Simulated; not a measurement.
The relaxed structure here is a generated cell of TiC: the first start was made by placing the elements on the sites of a structure type, and the end was not matched to a known phase here, so it may be hypothetical. Known forms of TiC include space group No. 225.

One stationary structure of TiC. Space group P6/mmm (No. 191). Calculation: PBE (plane waves to 420 eV, PAW, scalar-relativistic).

```cif
data_C6Ti6
_chemical_formula_sum 'Ti6 C6'
_space_group_name_H-M_alt 'P 1'
_space_group_IT_number 1
_cell_length_a 5.42466
_cell_length_b 5.42466
_cell_length_c 5.87470
_cell_angle_alpha 90.000
_cell_angle_beta 90.000
_cell_angle_gamma 120.000
loop_
_space_group_symop_operation_xyz
  'x, y, z'
loop_
_atom_site_label
_atom_site_type_symbol
_atom_site_fract_x
_atom_site_fract_y
_atom_site_fract_z
_atom_site_occupancy
Ti1 Ti 0.50000 0.00000 0.74576 1
Ti2 Ti 0.50000 0.00000 0.25424 1
Ti3 Ti 0.50000 0.50000 0.74576 1
Ti4 Ti 0.50000 0.50000 0.25424 1
Ti5 Ti 0.00000 0.50000 0.74576 1
Ti6 Ti 0.00000 0.50000 0.25424 1
C1 C 0.00000 0.00000 0.61661 1
C2 C 0.00000 0.00000 0.38339 1
C3 C 0.33333 0.66667 0.00000 1
C4 C 0.33333 0.66667 0.50000 1
C5 C 0.66667 0.33333 0.00000 1
C6 C 0.66667 0.33333 0.50000 1
```

| Item | Result |
|---|---|
| Volume per atom | 12.48 Å³ |
| Band gap | no gap (metallic) |
| Density of states at the Fermi level | about 0.38 states/eV/atom (0.05 eV Fermi–Dirac broadening, 10×10×8 k-mesh) |
| Shortest distances | C–C 1.37 Å; C–Ti 2.13 Å; Ti–Ti 2.71 Å |
| k-mesh | 10×10×8 |

Band energies at high-symmetry points (eV from the Fermi level; labels of this space group; no spin-orbit coupling), from −5 eV up to 1.5 eV:

| point | energies |
|---|---|
| Γ | -4.61 -4.61 -4.61 -4.61 -3.77 -3.45 -2.97 -2.97 -2.00 -1.75 -1.35 -1.35 -0.72 -0.72 -0.69 -0.69 -0.08 -0.08 0.75 1.17 1.17 1.37 1.37 |
| M | -4.12 -3.98 -3.66 -3.45 -3.14 -2.92 -2.62 -2.48 -2.47 -2.09 -1.79 -1.71 -1.51 -1.11 -0.93 0.08 0.34 0.86 0.89 1.12 1.44 |
| K | -4.62 -4.43 -4.43 -4.38 -4.38 -3.22 -2.73 -2.73 -2.71 -2.57 -2.12 -2.11 -2.11 -1.97 -1.97 -0.50 -0.50 -0.33 -0.33 -0.04 |
| A | -4.50 -4.50 -3.85 -3.67 -3.48 -3.48 -3.35 -3.35 -3.31 -2.70 -2.68 -2.68 -2.63 -1.33 -1.33 -0.37 -0.37 -0.37 -0.37 1.35 1.40 1.40 |
| L | -4.91 -4.10 -3.94 -3.82 -3.79 -3.72 -3.54 -2.89 -2.60 -2.44 -2.34 -2.28 -2.18 -1.96 -1.87 -0.96 -0.19 -0.08 0.20 0.76 0.92 1.03 1.08 1.38 |
| H | -4.56 -4.56 -3.83 -3.83 -3.58 -3.57 -3.49 -3.49 -2.58 -2.43 -2.43 -2.37 -2.15 -1.69 -1.69 -0.67 -0.67 0.45 0.51 0.71 0.80 0.80 0.97 1.19 1.19 |

The run was not spin-polarised, so magnetic order was not tested.

The run could not lose the symmetry of its start: the end is stationary, and may be a saddle point rather than a minimum.

It was reached from a disturbed copy of a P6/mmm (No. 191) cell, against which it lies -0.22 eV/atom.
